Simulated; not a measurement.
An input for a plane-wave PAW code:

```yaml
crystal:
  lattice:
    - [4.9927813877, 0.0, 0.0]
    - [-2.4963906938, 4.3238755173, 0.0]
    - [0.0, 0.0, 5.4396294533]
  atoms:
    - { symbol: Ra, position: [0.0, 0.0, 0.0] }
    - { symbol: In, position: [0.3333333333, 0.6666666667, 0.5] }
    - { symbol: In, position: [0.6666666667, 0.3333333333, 0.5] }
basis:
  ecutwfc: 600
  ecutrho_ratio: 5
kpoints:
  mp_grid: { grid: [8, 8, 6] }
hamiltonian:
  xc: lda
scf:
  occupations: { method: gaussian, width: 0.05 }
output:
  forces: true
  stress: true
  eigenvalues: true
  populations: true
```

The structure was built from a prototype; whether the compound forms in it isn't claimed.

Task: What will the run give?

Result: Pressure -2.8 GPa, gap on the mesh zero (metallic) (LDA, scalar-relativistic).

Output, machine lines left out:

```
Pseudopotentials: kind: paw
Pseudopotential: Ra, paw, valence charge 20, recommended cutoff 540 eV (normal), Ra.paw
Pseudopotential: In, paw, valence charge 13, recommended cutoff 420 eV (normal), In.paw
Crystal: 3 atoms, lattice volume = 117.432 Å³
Basis set: ecut = 600 eV, 3897 PW (Γ)
Bands: 28, of which v1, the nominal top of the filled ones, is band 23 counted from 1 (22 counted from 0)
Symmetry: 24 space group operations
Space group: P6/mmm (ITA 191), of the structure as read, at distance tolerance 4.9e-5 Å
k-points: 40 of 384
Initial density: superposition of atomic densities (chi_scale 0.1, normalization cell, long waves kept (reshape's long-wave potential 0.00 eV rms))
Initial wavefunctions: pseudopotential atomic-orbital guess
Functional: x = slater, c = lda
```

```
SCF iter   1: F=—  HF=-25924.330948 eV  |F-HF|=—  |Δ(HF+E_count)|=         —  Δρ=3.93e-2  dr2=3.60e0
SCF iter   2: F=—  HF=-25923.298585 eV  |F-HF|=—  |Δ(HF+E_count)|=    1.03e0  Δρ=1.83e-2  dr2=1.04e0
SCF iter   3: F=—  HF=-25922.973954 eV  |F-HF|=—  |Δ(HF+E_count)|=   3.25e-1  Δρ=6.64e-3  dr2=1.56e-1
SCF iter   4: F=—  HF=-25922.916486 eV  |F-HF|=—  |Δ(HF+E_count)|=   5.75e-2  Δρ=1.81e-3  dr2=6.78e-3
SCF iter   5: F=—  HF=-25922.915281 eV  |F-HF|=—  |Δ(HF+E_count)|=   1.21e-3  Δρ=5.56e-4  dr2=7.69e-4
SCF iter   6: F=—  HF=-25922.915172 eV  |F-HF|=—  |Δ(HF+E_count)|=   1.09e-4  Δρ=1.28e-4  dr2=3.17e-5
SCF iter   7: F=—  HF=-25922.915198 eV  |F-HF|=—  |Δ(HF+E_count)|=   2.63e-5  Δρ=2.76e-5  dr2=2.17e-6
SCF iter   8: F=—  HF=-25922.915198 eV  |F-HF|=—  |Δ(HF+E_count)|=   1.05e-7  Δρ=8.97e-6  dr2=1.70e-7
SCF iter   9: F=-25922.915198 eV  HF=-25922.915198 eV  |F-HF|=2.47e-9  |Δ(HF+E_count)|=   1.45e-8  Δρ=2.08e-6  dr2=1.05e-8
```

```
SCF 1 converged in 9 iterations: F = -25922.915198 eV  dr2 = 1.05e-8
SCF converged after 9 iterations
Free energy (F): -25922.915198 eV
E sigma→0 (E₀):  -25922.913298 eV
Entropy (-TS):   -0.003801 eV (-1.267 meV/atom)
Fermi energy:    8.236568 eV
--- Per-component energies (eV) ---
  E_band       = -702.119680
  E_kinetic    = 810.298527
  E_local      = -5670.762491  (includes V_loc(G=0)·N_el)
  E_nonlocal   = 1229.747708
  E_hartree    = 2176.957933
  E_xc         = -1020.200581
  E_vxc        = -398.638009  (∫ρ·V_xc dr)
  E_paw        = -19110.329126  (= ΣΔE_a)
  E_vpaw       = -1026.679109  (= ΣTr[D̂ρ^β])
  E_aug_tail   = 0.000234  (compensation charges beyond the density's cutoff)
  E_ewald      = -4339.506912
  E_core_change = 0.883312  (= ΣΔE_core)
  E_smearing   = -0.003801  (= −TS)
--- Forces (eV/Å), atoms counted from 1 ---
  atom   1  Ra     0.00000000     0.00000000     0.00000000
  atom   2  In     0.00000000     0.00000000     0.00000000
  atom   3  In     0.00000000     0.00000000     0.00000000
--- Stress (GPa, compression-positive) ---
       -3.111388       0.000000       0.000000
        0.000000      -3.111388       0.000000
        0.000000       0.000000      -2.301324
  P = ⅓ Tr σ = -2.8414 GPa (-28.414 kbar)
--- Löwdin populations: 3 sites ---
  site symbol       q [e]
     0     Ra     18.3330
     1     In     13.7310
     2     In     13.7310
```

No spin–orbit coupling, a notable omission for heavy elements.

Timing: of two timed runs behind this (inputs of 3 atoms), the shorter took 15 s of wall time and the longer 70 s, on 2 threads (processor not recorded). Of these: LDA single point, 15 s. The program was a development build.
